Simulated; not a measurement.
BaZrO3, in the lowest among the structures calculated here: Pm-3m (No. 221), cP5, cubic perovskite type; a = b = c = 4.181 Å, α = β = γ = 90.00°; Ba 1a (0.000, 0.000, 0.000); Zr 1b (0.500, 0.500, 0.500); O 3c (0.000, 0.500, 0.500). Method: PBEsol (plane waves to 420 eV, PAW, scalar-relativistic). Element references, the lowest calculated here: Ba (Im-3m), Zr (P6/mmm, not the ambient form), O (C2/m, ferromagnetic, forced by one molecule a cell; α-O2 is antiferromagnetic); gases are represented by their molecular solids.

Task: Give the formation energy of this Pm-3m form of BaZrO3 from the elements at the level PBEsol.

Result: -3.37 eV/atom.

Task: Is it stable against the other phases calculated?

Result: Yes: the most favourable decomposition, BaZrO3 → BaO + ZrO2 (ZrO2 P2₁/c, BaO Fm-3m), costs 0.23 eV/atom.

Task: Over what range of chemical potentials is BaZrO3 stable among the phases calculated here? Give the corners of its window as Δμ = μ − μ(element).

Result: 
```
in equilibrium with  Δμ(Ba) (eV)  Δμ(O) (eV)  Δμ(Zr) (eV)
-------------------  -----------  ----------  -----------
Ba + Zr                      0.0        -5.6          0.0
ZrO2 + Zr                   -1.0        -5.3          0.0
Ba + BaO                     0.0        -5.2         -1.3
BaO + O                     -5.2         0.0        -11.7
ZrO2 + O                    -6.3         0.0        -10.5
```

At every corner Σ nΔμ equals the formation energy, about -16.9 eV per formula unit; the corners carry the numerical error of several atoms' energies, a few 0.01 eV; the error of PBEsol itself, mainly from O2, is larger.

Hull of the energies calculated here, no anion corrections, zero temperature, no zero-point energy; an uncalculated phase could lie lower. Values are rounded to 0.01 eV/atom. The compounds carry no spin polarisation.
